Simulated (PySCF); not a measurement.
A molecule has these computed properties:

- mean static polarisability (PBE0/def2-TZVP, PySCF; gas phase, geometry PBE-D3(BJ)/def2-SVP) = 51.6 bohr³
- highest occupied level (PBE0/def2-TZVP, PySCF; gas phase, geometry PBE-D3(BJ)/def2-SVP) = -6.39 eV
- mean static polarisability (PBE/def2-TZVP, PySCF; gas phase, geometry PBE-D3(BJ)/def2-SVP) = 52.8 bohr³
- orbital gap (PBE0/def2-TZVP, PySCF; gas phase, geometry PBE-D3(BJ)/def2-SVP) = 5.26 eV
- orbital gap (PBE/def2-TZVP, PySCF; gas phase, geometry PBE-D3(BJ)/def2-SVP) = 3.13 eV
- highest occupied level (PBE/def2-TZVP, PySCF; gas phase, geometry PBE-D3(BJ)/def2-SVP) = -5.19 eV
- dipole moment (PBE/def2-TZVP, PySCF; gas phase, geometry PBE-D3(BJ)/def2-SVP) = 0.14 D
- dipole moment (PBE0/def2-TZVP, PySCF; gas phase, geometry PBE-D3(BJ)/def2-SVP) = 0.12 D

### Question
To which candidate do these values belong?
A) C4H8OS (SMILES CCSC(C)=O)
B) CH3FO2Si (SMILES O=C(O)[SiH2]F)
C) C2H4OSe (SMILES C1OC[Se]1)
D) H4Se3Si (SMILES [SeH][SiH]([SeH])[SeH])

### Answer
C, C2H4OSe (SMILES C1OC[Se]1). The others differ: H4Se3Si (SMILES [SeH][SiH]([SeH])[SeH]) has orbital gap 4.19 eV (PBE/def2-TZVP, PySCF; gas phase, geometry B3LYP-D3(BJ)/def2-SVP) and highest occupied level -5.98 eV (PBE/def2-TZVP, PySCF; gas phase, geometry B3LYP-D3(BJ)/def2-SVP); CH3FO2Si (SMILES O=C(O)[SiH2]F) has orbital gap 4.65 eV (PBE/def2-TZVP, PySCF; gas phase, geometry PBE0-D3(BJ)/def2-SVP) and orbital gap 7.24 eV (PBE0/def2-TZVP, PySCF; gas phase, geometry PBE0-D3(BJ)/def2-SVP); C4H8OS (SMILES CCSC(C)=O) has orbital gap 4.45 eV (PBE/def2-TZVP, PySCF; gas phase, geometry B3LYP-D3(BJ)/def2-SVP) and orbital gap 6.75 eV (PBE0/def2-TZVP, PySCF; gas phase, geometry B3LYP-D3(BJ)/def2-SVP).
